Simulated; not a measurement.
Gd (fcc (Cu type), Fm-3m) at seven volumes, r²SCAN in a plane-wave PAW code, scaled uniformly. One row is withheld.

```csv
V (Å³/atom),P (GPa)
31.459,?
32.496,2.31
33.533,1.07
34.571,0.00
35.608,-0.97
36.645,-1.86
37.682,-2.65
```

Task: Fit the shown pressures and predict the withheld one.

Result: P = (3/2)B₀(x^(7/2) − x^(5/2))[1 + (3/4)(B′ − 4)(x − 1)] with x = (V₀/V)^(2/3). Least squares on the six rows gives V₀ = 34.568 Å³/atom, B₀ = 34.4 GPa, B′ = 2.60. At V = 31.459, x = 1.0648 and P = 3.65 GPa. The run itself gave 3.75 GPa.

The cell is a constructed one: a structure type filled with these elements; the Crystallography Open Database copy checked does not list it. It is not the phase usual at ambient conditions (space group No. 194). The r²SCAN relaxation kept the symmetry of its start; whether a distortion lowers the energy is not shown. The final state is ferromagnetic, chosen from 3 collinear starts compared on coarse meshes (ties went to the first, and starts can fall back to one state), not a proven ground state. The 4f shell is in the valence, and the state reached may lie above the lowest one. Other orbital occupations within this spin state were not tried. No Hubbard U is applied. Scalar-relativistic: spin–orbit coupling is off unless named, which matters more the heavier the elements.

Potentials: the later of the program's two PAW sets.
